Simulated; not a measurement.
### Question
SiO2 in space group P4_12_12 (No. 92; Si on 4a, O on 8b) is relaxed with HSE06 in a plane-wave PAW code. What lattice parameters of the conventional cell result?

### Answer
a = 5.065 Å, c = 7.080 Å.

### Question
Give the free coordinates with the occupied sites.

### Answer
In one choice of origin and axes:

| atom | site | symmetry | x | y | z |
|---|---|---|---|---|---|
| Si | 4a | ..2 | 0.2913 | 0.2913 | 0.0000 |
| O | 8b | 1 | 0.2423 | 0.0870 | 0.1705 |

### Question
Is it a metal or does it have a gap at this level?

### Answer
A gap of 7.40 eV, direct.

The measured cell (COD 9009686, doi:10.1063/1.334545; 296 K, pressure taken as ambient) has 14.27 Å³ per atom; the computed volume is 6.1 % larger. Both cells are α-cristobalite, so the difference is not one of phase, and thermal expansion, which the static calculation leaves out, would only widen it.

The HSE06 relaxation kept the symmetry of its start. The hybrid was solved on a coarse mesh, the path and, where they were found, the r²SCAN edge points; its band edges are the extreme levels among these.

Potentials: the later of the program's two PAW sets.
